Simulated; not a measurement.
## Notes on Be₂CCl₄

```
CELL_PARAMETERS angstrom
0.02425 0.09539 5.27376
5.32296 -0.06166 0.02452
2.59215 4.89194 -2.53513
ATOMIC_POSITIONS crystal
Cl 0.08452 0.12890 0.20069
Cl 0.88211 0.91732 0.75295
Cl 0.34742 0.33582 0.76815
Cl 0.58811 0.65699 0.24210
Be 0.23761 0.98484 0.99969
Be 0.74469 0.97479 0.99853
C 0.78785 0.49961 0.70516
```

Level: a composed functional ({exchange: r2scan, correlation: pbe}), no spin polarisation; 500 eV; 4×4×4 (shifted by 0.5, 0.5, 0 steps) mesh; fermi-dirac occupations (width 0.1 eV); the program, fixed geometry.

Forces: The largest is on Cl3: 1.95 eV/Å, components (-1.56, 1.15, 0.24). It makes 42° with the line to a nearest neighbour, Be5 at 2.07 Å, pointing towards it.
Stress: The pressure is -1.8 GPa (compression positive), so with the atoms held at these fractions the cell would first shrink; the forces are large, so a full relaxation may end otherwise. The principal stresses -6.0, -0.6, 1.0 GPa differ, so its shape would change too.
At the Fermi level: It is a metal, with about 2.1 states/eV a cell as the mean within 0.25 eV of the Fermi level, mostly C p (81 %).

Origin: a cell with a point defect, so it need not be a known compound. Caveats: many states at the Fermi level without spin polarisation, so a magnetic state may lie lower; the Fermi level lies in a narrow band between gaps, which spin or distortion may split; the k mesh is coarse if the cell is a metal; atoms or cell far from equilibrium.

Time and hardware: the run behind this (7 atoms in its input) needed 1.8 min of wall time on one thread (processor not recorded). The program was a development build.
